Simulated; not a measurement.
Input file for the program:

Input:
```yaml
crystal:
  lattice:
    - [3.7381256479, 0.0, 0.0]
    - [-1.869062824, 3.2373117737, 0.0]
    - [0.0, 0.0, 6.1430406068]
  atoms:
    - { symbol: Zn, position: [0.3333333333, 0.6666666667, 0.0005925822] }
    - { symbol: Zn, position: [0.6666666667, 0.3333333333, 0.5005925822] }
    - { symbol: S, position: [0.3333333333, 0.6666666667, 0.3744074178] }
    - { symbol: S, position: [0.6666666667, 0.3333333333, 0.8744074178] }
kpoints:
  mp_grid: { grid: [9, 9, 5] }
hamiltonian:
  xc: lda
  pseudopotentials: { paw: { folder: ./paw }, kind: paw }
scf:
  occupations: { method: fixed }
elastic: { mode: relaxed_ion, stencil: two_point, amplitude: 0.005, f_tol: 0.0005 }
output: { polarization: {} }
```

Output (shortened):

```
Pseudopotential: Zn, paw, valence charge 12
Pseudopotential: S, paw, valence charge 6
Functional definition: SPW92
Crystal: 4 atoms, lattice volume = 74.340 Å³
Basis set: ecut = 420 eV, 1449 PW (Γ)
Bands: 22, of which v1, the nominal top of the filled ones, is band 18 counted from 1 (17 counted from 0)
Symmetry: 12 space group operations
Space group: P63mc (ITA 186), of the structure as read, at distance tolerance 4.2e-5 Å
k-points: 36 of 405 (time reversal used)
SCF 1 converged in 13 iterations: F = -8234.872344 eV  dr2 = 4.72e-15
Crystal: 4 atoms, lattice volume = 73.968 Å³
Basis set: ecut = 420 eV, 1441 PW (Γ)
Symmetry: 4 space group operations
k-points: 75 of 405 (time reversal used)
SCF 2 converged in 12 iterations: F = -8234.871315 eV  dr2 = 1.09e-14
relax step   1: F+E_penalty+E_count = -8234.87131505 eV  Δ(F+E_penalty+E_count) = +0.000e0 eV  max|allowed force component| = 3.620e-2 eV/Å  Δτ_max = 0.0000 Å  (12 SCF iters, accepted)
Crystal: 4 atoms, lattice volume = 73.968 Å³
SCF 3 converged in 9 iterations: F = -8234.871452 eV  dr2 = 7.44e-15
relax step   2: F+E_penalty+E_count = -8234.87145173 eV  Δ(F+E_penalty+E_count) = -1.367e-4 eV  max|allowed force component| = 2.207e-2 eV/Å  Δτ_max = 0.0024 Å  (9 SCF iters, accepted)
Crystal: 4 atoms, lattice volume = 73.968 Å³
SCF 4 converged in 9 iterations: F = -8234.871545 eV  dr2 = 3.89e-14
relax step   3: F+E_penalty+E_count = -8234.87154475 eV  Δ(F+E_penalty+E_count) = -9.302e-5 eV  max|allowed force component| = 8.760e-4 eV/Å  Δτ_max = 0.0021 Å  (9 SCF iters, accepted)
Crystal: 4 atoms, lattice volume = 73.968 Å³
SCF 5 converged in 8 iterations: F = -8234.871545 eV  dr2 = 6.39e-15
relax step   4: F+E_penalty+E_count = -8234.87154514 eV  Δ(F+E_penalty+E_count) = -3.898e-7 eV  max|allowed force component| = 4.779e-5 eV/Å  Δτ_max = 0.0004 Å  (8 SCF iters, accepted)
Crystal: 4 atoms, lattice volume = 73.968 Å³
SCF 6 converged in 2 iterations: F = -8234.871545 eV  dr2 = 2.86e-15
Crystal: 4 atoms, lattice volume = 74.712 Å³
Basis set: ecut = 420 eV, 1461 PW (Γ)
SCF 7 converged in 12 iterations: F = -8234.871339 eV  dr2 = 7.21e-15
relax step   1: F+E_penalty+E_count = -8234.87133866 eV  Δ(F+E_penalty+E_count) = +0.000e0 eV  max|allowed force component| = 3.439e-2 eV/Å  Δτ_max = 0.0000 Å  (12 SCF iters, accepted)
Crystal: 4 atoms, lattice volume = 74.712 Å³
SCF 8 converged in 9 iterations: F = -8234.871464 eV  dr2 = 8.63e-15
relax step   2: F+E_penalty+E_count = -8234.87146442 eV  Δ(F+E_penalty+E_count) = -1.258e-4 eV  max|allowed force component| = 2.094e-2 eV/Å  Δτ_max = 0.0024 Å  (9 SCF iters, accepted)
Crystal: 4 atoms, lattice volume = 74.712 Å³
SCF 9 converged in 9 iterations: F = -8234.871550 eV  dr2 = 5.49e-14
relax step   3: F+E_penalty+E_count = -8234.87154975 eV  Δ(F+E_penalty+E_count) = -8.534e-5 eV  max|allowed force component| = 6.572e-4 eV/Å  Δτ_max = 0.0021 Å  (9 SCF iters, accepted)
Crystal: 4 atoms, lattice volume = 74.712 Å³
SCF 10 converged in 8 iterations: F = -8234.871550 eV  dr2 = 5.80e-15
relax step   4: F+E_penalty+E_count = -8234.87154999 eV  Δ(F+E_penalty+E_count) = -2.310e-7 eV  max|allowed force component| = 2.981e-5 eV/Å  Δτ_max = 0.0004 Å  (8 SCF iters, accepted)
Crystal: 4 atoms, lattice volume = 74.712 Å³
SCF 11 converged in 2 iterations: F = -8234.871550 eV  dr2 = 2.79e-15
Crystal: 4 atoms, lattice volume = 73.968 Å³
SCF 12 converged in 12 iterations: F = -8234.871173 eV  dr2 = 4.84e-15
relax step   1: F+E_penalty+E_count = -8234.87117256 eV  Δ(F+E_penalty+E_count) = +0.000e0 eV  max|allowed force component| = 3.908e-2 eV/Å  Δτ_max = 0.0000 Å  (12 SCF iters, accepted)
Crystal: 4 atoms, lattice volume = 73.968 Å³
SCF 13 converged in 9 iterations: F = -8234.871290 eV  dr2 = 5.99e-15
relax step   2: F+E_penalty+E_count = -8234.87129025 eV  Δ(F+E_penalty+E_count) = -1.177e-4 eV  max|allowed force component| = 2.671e-2 eV/Å  Δτ_max = 0.0009 Å  (9 SCF iters, accepted)
Crystal: 4 atoms, lattice volume = 73.968 Å³
SCF 14 converged in 9 iterations: F = -8234.871394 eV  dr2 = 7.11e-14
relax step   3: F+E_penalty+E_count = -8234.87139443 eV  Δ(F+E_penalty+E_count) = -1.042e-4 eV  max|allowed force component| = 3.513e-4 eV/Å  Δτ_max = 0.0019 Å  (9 SCF iters, accepted)
Crystal: 4 atoms, lattice volume = 73.968 Å³
SCF 15 converged in 2 iterations: F = -8234.871394 eV  dr2 = 1.53e-14
Crystal: 4 atoms, lattice volume = 74.712 Å³
SCF 16 converged in 12 iterations: F = -8234.871191 eV  dr2 = 9.32e-15
relax step   1: F+E_penalty+E_count = -8234.87119113 eV  Δ(F+E_penalty+E_count) = +0.000e0 eV  max|allowed force component| = 3.542e-2 eV/Å  Δτ_max = 0.0000 Å  (12 SCF iters, accepted)
Crystal: 4 atoms, lattice volume = 74.712 Å³
SCF 17 converged in 9 iterations: F = -8234.871293 eV  dr2 = 1.24e-14
relax step   2: F+E_penalty+E_count = -8234.87129332 eV  Δ(F+E_penalty+E_count) = -1.022e-4 eV  max|allowed force component| = 2.464e-2 eV/Å  Δτ_max = 0.0009 Å  (9 SCF iters, accepted)
Crystal: 4 atoms, lattice volume = 74.712 Å³
SCF 18 converged in 9 iterations: F = -8234.871388 eV  dr2 = 1.87e-14
relax step   3: F+E_penalty+E_count = -8234.87138813 eV  Δ(F+E_penalty+E_count) = -9.481e-5 eV  max|allowed force component| = 3.233e-4 eV/Å  Δτ_max = 0.0019 Å  (9 SCF iters, accepted)
Crystal: 4 atoms, lattice volume = 74.712 Å³
SCF 19 converged in 2 iterations: F = -8234.871388 eV  dr2 = 6.78e-15
Crystal: 4 atoms, lattice volume = 74.339 Å³
Symmetry: 2 space group operations
k-points: 115 of 405 (time reversal used)
SCF 20 converged in 12 iterations: F = -8234.872104 eV  dr2 = 1.52e-14
relax step   1: F+E_penalty+E_count = -8234.87210429 eV  Δ(F+E_penalty+E_count) = +0.000e0 eV  max|allowed force component| = 2.126e-2 eV/Å  Δτ_max = 0.0000 Å  (12 SCF iters, accepted)
Crystal: 4 atoms, lattice volume = 74.339 Å³
SCF 21 converged in 8 iterations: F = -8234.872139 eV  dr2 = 8.35e-14
relax step   2: F+E_penalty+E_count = -8234.87213910 eV  Δ(F+E_penalty+E_count) = -3.482e-5 eV  max|allowed force component| = 1.441e-2 eV/Å  Δτ_max = 0.0005 Å  (8 SCF iters, accepted)
Crystal: 4 atoms, lattice volume = 74.339 Å³
SCF 22 converged in 10 iterations: F = -8234.872169 eV  dr2 = 1.00e-14
relax step   3: F+E_penalty+E_count = -8234.87216903 eV  Δ(F+E_penalty+E_count) = -2.993e-5 eV  max|allowed force component| = 1.005e-4 eV/Å  Δτ_max = 0.0011 Å  (10 SCF iters, accepted)
Crystal: 4 atoms, lattice volume = 74.339 Å³
SCF 23 converged in 2 iterations: F = -8234.872169 eV  dr2 = 3.79e-15
Crystal: 4 atoms, lattice volume = 74.339 Å³
SCF 24 converged in 12 iterations: F = -8234.872104 eV  dr2 = 1.55e-14
relax step   1: F+E_penalty+E_count = -8234.87210429 eV  Δ(F+E_penalty+E_count) = +0.000e0 eV  max|allowed force component| = 2.126e-2 eV/Å  Δτ_max = 0.0000 Å  (12 SCF iters, accepted)
Crystal: 4 atoms, lattice volume = 74.339 Å³
SCF 25 converged in 8 iterations: F = -8234.872139 eV  dr2 = 8.78e-14
relax step   2: F+E_penalty+E_count = -8234.87213910 eV  Δ(F+E_penalty+E_count) = -3.482e-5 eV  max|allowed force component| = 1.441e-2 eV/Å  Δτ_max = 0.0005 Å  (8 SCF iters, accepted)
Crystal: 4 atoms, lattice volume = 74.339 Å³
SCF 26 converged in 10 iterations: F = -8234.872169 eV  dr2 = 9.39e-15
relax step   3: F+E_penalty+E_count = -8234.87216903 eV  Δ(F+E_penalty+E_count) = -2.993e-5 eV  max|allowed force component| = 1.004e-4 eV/Å  Δτ_max = 0.0011 Å  (10 SCF iters, accepted)
Crystal: 4 atoms, lattice volume = 74.339 Å³
SCF 27 converged in 2 iterations: F = -8234.872169 eV  dr2 = 3.83e-15
SCF converged after 13 iterations
Free energy (F): -8234.872344 eV
Harris-Foulkes:  -8234.872344 eV  (|F-HF|=3.64e-12)
Internal energy: -8234.872344 eV  (E = F + TS)
E sigma→0 (E₀):  -8234.872344 eV
Fermi energy:    6.314099 eV
--- Per-component energies (eV) ---
  E_band       = 16.811067
  E_kinetic    = 511.730636
  E_local      = -4472.820094  (includes V_loc(G=0)·N_el)
  E_nonlocal   = 1714.966919
  E_hartree    = 1699.569811
  E_xc         = -333.683538
  E_vxc        = -271.446260  (∫ρ·V_xc dr)
  E_paw        = -4803.902330  (= ΣΔE_a)
  E_vpaw       = -864.759251  (= ΣTr[D̂ρ^β])
  E_aug_tail   = -0.000505  (compensation charges beyond the density's cutoff)
  E_ewald      = -2554.153926
  E_core_change = 3.420682  (= ΣΔE_core)
  E_smearing   =  0.000000  (= −TS)
  E_closure    =  0.000000  (closes the sum)
  Σ components = -8234.872344   (vs F -8234.872344, Δ=0.00e0)
--- Forces (eV/Å), atoms counted from 1 ---
  atom   1  Zn     0.00000000     0.00000000     0.00016618
  atom   2  Zn     0.00000000     0.00000000     0.00016618
  atom   3  S      0.00000000     0.00000000    -0.00016618
  atom   4  S      0.00000000     0.00000000    -0.00016618
  max |Σ_I F_I| component: 1.69e-9 eV/Å
--- Stress (GPa, compression-positive) ---
       -0.001840       0.000000       0.000000
        0.000000      -0.001840       0.000000
        0.000000       0.000000      -0.008205
  P = ⅓ Tr σ = -0.0040 GPa (-0.040 kbar)
--- Band table (eV; the first three rows and the last of 36) ---
  k-point 0: bands = ["-7.2906", "-6.2159", "-0.4433", "-0.4232", "-0.4232", "-0.3335", "-0.3335", "0.0635", "0.0635", "0.1530", "0.1530", "0.2960", "0.5121", "5.3241", "5.3241", "6.2105", "6.3141", "6.3141", "8.4998", "9.3042", "12.4039", "12.4039"]
  k-point 1: bands = ["-7.2041", "-6.3393", "-0.4521", "-0.4177", "-0.4177", "-0.3453", "-0.3453", "-0.1448", "0.0745", "0.0745", "0.1470", "0.1470", "1.3119", "5.3718", "5.4105", "5.4105", "6.2099", "6.2099", "9.1988", "9.4060", "12.4099", "12.4658"]
  k-point 2: bands = ["-6.9646", "-6.6370", "-0.4557", "-0.4002", "-0.4002", "-0.3875", "-0.3727", "-0.3727", "0.1008", "0.1008", "0.1286", "0.1286", "2.5272", "3.9440", "5.6436", "5.6436", "5.9481", "5.9481", "9.6741", "9.8332", "12.5544", "12.6949"]
  k-point 35: bands = ["-5.9267", "-5.9267", "-0.3125", "-0.2963", "-0.2963", "-0.1989", "-0.0190", "-0.0190", "0.0610", "0.0656", "0.4836", "0.4836", "1.2320", "1.2320", "2.6515", "3.2237", "4.7005", "4.7005", "10.8219", "10.8219", "11.7214", "13.0509"]
--- Elastic constants: 3 strain directions × 2 members + reference (group order 12) ---
  dense FFT box of the reference and of every strained cell: 27×27×45
  strains applied: 11, 33, 23; error gains …
  C = ∂σ_k/∂η_j (tension-positive GPa; Voigt order 11 22 33 23 13 12):
       137.362     65.623     51.035      0.000      0.000      0.000
        65.623    137.362     51.035      0.000      0.000      0.000
        51.021     51.021    164.365      0.000      0.000      0.000
         0.000      0.000      0.000     30.539      0.000      0.000
         0.000      0.000      0.000      0.000     30.539      0.000
         0.000      0.000      0.000      0.000      0.000     35.870
  reference stress σ⁰ (GPa):      0.002      0.002      0.008      0.000      0.000      0.000
  moduli (Voigt/Reuss/Hill, GPa): K = 86.05/85.95/86.00   G = 37.48/35.82/36.65   E = 96.28   ν = 0.313
  mechanically stable: yes (min eigenvalue of sym C = 30.54 GPa)
  e, the proper piezoelectric tensor (elastic.mode: relaxed_ion; C/m²; rows x y z; Voigt order 11 22 33 23 13 12):
       0.00000    0.00000    0.00000    0.00000   -0.11210    0.00000
       0.00000    0.00000    0.00000   -0.11210    0.00000    0.00000
      -0.17094   -0.17094    0.19959    0.00000    0.00000    0.00000
  ±, each entry's uncertainty from the finite density of the strings (C/m²), an estimate: the size of the correction for it that the entry includes:
       0.00000    0.00000    0.00000    0.00000    0.00212    0.00000
       0.00000    0.00000    0.00000    0.00212    0.00000    0.00000
       0.00383    0.00383    0.00156    0.00000    0.00000    0.00000
  strain η (Voigt 11):  stress-route row diagonal C_11 = 137.36 GPa, energy-path curvature d²(F+E_count+ΔE)/dδ²/Ω₀ = 137.35 GPa
         δ    σ_11 (GPa)             F (eV)   n_scf  n_hpsi   n_pw
    -5.000e-3      -0.6911       -8234.8715451       2   15810   1468   relax 4 steps, max|allowed force component| 4.78e-5 eV/Å
     5.000e-3       0.6825       -8234.8715500       2   15819   1478   relax 4 steps, max|allowed force component| 2.98e-5 eV/Å
  strain η (Voigt 33):  stress-route row diagonal C_33 = 164.36 GPa, energy-path curvature d²(F+E_count+ΔE)/dδ²/Ω₀ = 164.38 GPa
         δ    σ_33 (GPa)             F (eV)   n_scf  n_hpsi   n_pw
    -5.000e-3      -0.8213       -8234.8713944       2    7606   1472   relax 3 steps, max|allowed force component| 3.51e-4 eV/Å
     5.000e-3       0.8223       -8234.8713881       2    7594   1472   relax 3 steps, max|allowed force component| 3.23e-4 eV/Å
  strain η (Voigt 23):  stress-route row diagonal C_44 = 30.54 GPa, energy-path curvature d²(F+E_count+ΔE)/dδ²/Ω₀ = 30.57 GPa
         δ    σ_23 (GPa)             F (eV)   n_scf  n_hpsi   n_pw
    -5.000e-3      -0.1527       -8234.8721690       2   24235   1472   relax 3 steps, max|allowed force component| 1.00e-4 eV/Å
     5.000e-3       0.1527       -8234.8721690       2   24246   1472   relax 3 steps, max|allowed force component| 1.00e-4 eV/Å
--- Formal polarisation (Berry phase): one branch of a lattice of values; only differences between neighbouring runs are physical ---
  axis  mesh            electronic          ionic      p = total  spread (rad)  least overlap  resolved gap  δp at fixed H ≤   (phases in cycles; p mod 2 …
  b1    9×9×5           0.00000000    18.00000000    18.00000000      0.000000         0.8976        2.1857           6.2e-6
  b2    9×9×5           0.00000000    18.00000000    18.00000000      0.000000         0.8976        2.1857           6.2e-6
  b3    9×9×5           0.99286424    13.50711099    14.49997522      0.197604         0.8973        2.1857           3.7e-6
  quantum along a1:   0.10056853 e/Å² =   161.128542 µC/cm²
  quantum along a2:   0.10056853 e/Å² =   161.128542 µC/cm²
  quantum along a3:   0.16526907 e/Å² =   264.790237 µC/cm²
  P = (  0.45255836,   0.78385408,   1.19819868) e/Å² = (  725.078438,  1255.872694,  1919.725935) µC/cm²  (mod the quanta)
```

Cost: around 8 core-minutes (rough) on shared cores.

Space group P6_3mc (wurtzite). Symmetry was held in the LDA relaxation.

Potentials: the earlier of the program's two PAW sets. The files were generated under PBE; for other functionals the program regenerates the frozen cores, and for LDA and PBEsol the local potential too.

The program is a plane-wave DFT code.
